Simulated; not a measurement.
# AuCu3-type ThAs3

Computed with an electronic-structure code (plane waves, PAW, 420 eV cutoff): PBEsol, scalar-relativistic, no spin polarisation, Γ-centred 8×8×8 mesh, 0.05 eV Gaussian smearing; PAW files: the program's generated set soft_2.

```yaml
crystal:
  lattice:
    - [4.34682, 0.00000, 0.00000]
    - [0.00000, 4.34682, 0.00000]
    - [0.00000, 0.00000, 4.34682]
  atoms:
    - { symbol: Th, position: [0.00000, 0.00000, 0.00000] }
    - { symbol: As, position: [0.00000, 0.50000, 0.50000] }
    - { symbol: As, position: [0.50000, 0.50000, 0.00000] }
    - { symbol: As, position: [0.50000, 0.00000, 0.50000] }
```

This is a trial structure made by placing the elements on a prototype's sites, so it needn't be the stable form.

The cell has space group Pm-3m (read at 0.01 Å). In it the stress is 0.01, 0.01, 0.01, 0.00, 0.00, 0.00 GPa and the largest force component 0.000 eV/Å. Each change below starts from this cell, without further relaxation. Stress is in GPa, positive in compression, in the order xx, yy, zz, yz, xz, xy; energies are counted from the cell above and are free energies with the smearing's entropy, which match forces and stress in a metal.

Task: One atom was moved along a Cartesian axis, and these forces appeared. Which atom, and about how far?
```
atom  Fx (eV/Å)      Fy     Fz
 Th1      0.000  -0.381  0.000
 As2      0.000   0.193  0.000
 As3      0.000   0.193  0.000
 As4      0.000  -0.005  0.000
```

Result: Atom 1 (Th) is moved by 0.05 Å along y; the energy changes by 9.5 meV per cell.

Task: What stress follows from an engineering strain of 1 % in xz, atoms carried along?

Result: 0.01, 0.05, 0.01, 0.00, -0.47, 0.00 GPa; the energy changes by 1.1 meV per cell.
The change of the stress over the strain gives a clamped-atom stiffness of about 47 GPa for this component.
In a harmonic crystal the energy would rise by V(½Cε² − σ₀ε), with σ₀ the stress of the unstrained cell, = 1.2 meV, close to the run's value; the rest is anharmonic or numerical.

For elements this heavy, spin–orbit coupling would shift levels and gaps; it isn't included here. The cell is a metal with an odd number of electrons, and spin polarisation wasn't tried.

Cost: 3 timed runs behind this (PBEsol single point; inputs of 4 atoms) took 7.1 to 11 s of wall time each, on 4 threads (processor not recorded). The program was a development build.
